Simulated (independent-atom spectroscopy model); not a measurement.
## Cu₁₀Sb₃: X-ray fluorescence

Material: Cu₁₀Sb₃, density 8.785 g/cm³ (from a DFT-relaxed cell). Calculated with the Sherman equation for a thick sample under monochromatic light: primary fluorescence only, ideal detector. Only a fixed set of main lines is modelled (Kα, Kβ; from Sc Lℓ, Lη, Lα, Lβ1-4,6,15, Lγ1-3; from Gd Mα and Mβ, which are rough), and Siegbahn partners within 80 eV are merged at their weighted mean. Lines under 1 keV or 0.3 % are left out.

Conditions: 8.048 keV photons, incidence 45°, take-off 45° from the surface.

```csv
energy (keV),assignment,relative intensity,depth (μm)
3.188,Sb Lℓ,2.9,1.1
3.437,Sb Lη,1.4,1.3
3.604,"Sb Lα1,2",100.0,1.4
3.844,Sb Lβ1,59.9,1.6
3.915,"Sb Lβ3,4",24.0,1.7
3.980,Sb Lβ6,0.94,1.7
4.101,"Sb Lβ2,15",16.2,1.8
4.349,Sb Lγ1,6.5,1.4
4.600,"Sb Lγ2,3",3.8,1.3
```

The depth is the 1/e sampling depth of each line in this geometry.

No peak is listed for Cu: its lines are not excited, lie outside the range or fall under the cut.
